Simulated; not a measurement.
A: Cu3Sn (space group P6_3/mmc), a = b = 5.4811 Å, c = 4.2540 Å, α = β = 90.00°, γ = 120.00°
B: TaN (space group P6/mmm), a = b = 5.2017 Å, c = 2.9061 Å, α = β = 90.00°, γ = 120.00°
C: ZnInGaO4 (InGaZnO4 type, space group R3m), a = b = 3.315 Å, c = 25.751 Å, α = β = 90.00°, γ = 120.00°
D: Ni$_{2}$Si (Co2Si type, space group Pnma), a = 4.916 Å, b = 3.698 Å, c = 7.008 Å, α = 90.00°, β = 90.00°, γ = 90.00°

Scan: energy against volume (even scaling of the relaxed cell, symmetry kept). One method and one kind of scan serve all of them; meshes and ranges differ. All were relaxed with their symmetry unable to fall. Cu3Sn is run without spin polarisation. Ni2Si is run without spin polarisation. Relaxed Ni2Si has the space group of a phase filed in the COD or a table of measured cells, and wasn't matched to it further. Spin-orbit coupling is left out. TaN is run without spin polarisation. This P6/mmm cell of TaN is an older, more symmetric description of the hexagonal phase now assigned to space group No. 189, so its N atoms are held on sites that they leave in the real crystal. ZnInGaO4 is an ordered model, with Ga and Zn in separate layers; in the real crystal they share sites. This structure of Cu3Sn comes from the Materials Project and wasn't matched to a measured cell, so whether it has been observed is unchecked.

Task: Rank these by bulk modulus at fixed cell shape (fitted) (highest first), as PBEsol (plane waves to 420 eV, PAW, scalar-relativistic) gives it.

Result: B (321 GPa), D (221 GPa), C (171 GPa), A (130 GPa)

(A scan under strain: stresses follow from slopes of the energy per volume, elastic moduli from its curvatures.)
